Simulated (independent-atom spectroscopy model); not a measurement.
# Microprobe k-ratios of NaBS₂O₈

Material: NaBS₂O₈, density 2.353 g/cm³ (from a DFT-relaxed cell). k-ratios are calculated against notional pure-element standards by Monte Carlo with 8000 tracks; absorption is included, secondary fluorescence is not, and H to Be give no line. Absorption of lines under 1 keV comes from tables that are poor there, so their k-ratios are uncertain by tens of per cent; lines near an edge of the matrix are ill-defined too.

Input settings:

```yaml
task: "epma"
elements: ["Na", "B", "S", "O"]
counts: [1, 1, 2, 8]
density: 2.353   # g/cm^3
beam_energy: 15.0   # keV
take_off_angle: 52.5   # deg
```

Beam 15 keV at normal incidence, take-off angle 52.5°.

```tsv
line	mass share (%)	k-ratio	k / mass fraction	escaping fraction	mean depth (nm)
Na Kα	10.2	0.0569	0.56	0.51	840
B Kα	4.8	0.00557	0.12	0.04	910
S Kα	28.4	0.253	0.89	0.91	770
O Kα	56.6	0.305	0.54	0.37	880
```

Run: 0.52 s of CPU time on 1 thread of Intel(R) Xeon(R) Processor @ 2.60GHz (shared host), peak memory 0.87 GiB. The time includes the standards where they had not yet been cached.
